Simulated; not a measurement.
KRb$_{2}$RhF$_{6}$ in space group Fm-3m (No. 225; K on 4b, Rb on 8c, Rh on 4a, F on 24e) at seven volumes, DFT-r²SCAN with PAW potentials, atoms relaxed in a fixed cubic cell at each. One row is withheld.

| V (Å³/atom) | P (GPa) | gap on the k-mesh (eV) |
|---|---|---|
| 16.050 | 5.26 | 3.00 |
| 16.579 | 3.15 | 2.94 |
| 17.108 | 1.42 | 2.87 |
| 17.637 | 0.00 | 2.82 |
| 18.166 | -1.16 | 2.77 |
| 18.696 | ? | ? |
| 19.225 | -2.86 | 2.70 |

Q: Fit the shown pressures and predict the withheld one.

A: P = (3/2)B₀(x^(7/2) − x^(5/2))[1 + (3/4)(B′ − 4)(x − 1)] with x = (V₀/V)^(2/3). Least squares on the six rows gives V₀ = 17.638 Å³/atom, B₀ = 42.6 GPa, B′ = 5.75. At V = 18.696, x = 0.9619 and P = -2.10 GPa. The run itself gave -2.10 GPa.

Q: Do the same for the gap.

A: A parabola in y = ln(V/V₀) gives E_g = 2.82 + (-1.7)y + (3)y² eV; at y = 0.0583 that is 2.73 eV. The run gave 2.73 eV.

The workflow started from a Materials Project entry (that database holds measured and hypothetical structures alike); the Crystallography Open Database files this formula in space group No. 225, but the cells were not matched. Whether it is the stable phase at ambient conditions was not checked. Symmetry was held in the r²SCAN relaxation; whether a distortion lowers the energy is not shown. No spin polarisation was allowed. Spin–orbit coupling is left out wherever it is not named.

Potentials: the later of the program's two PAW sets.
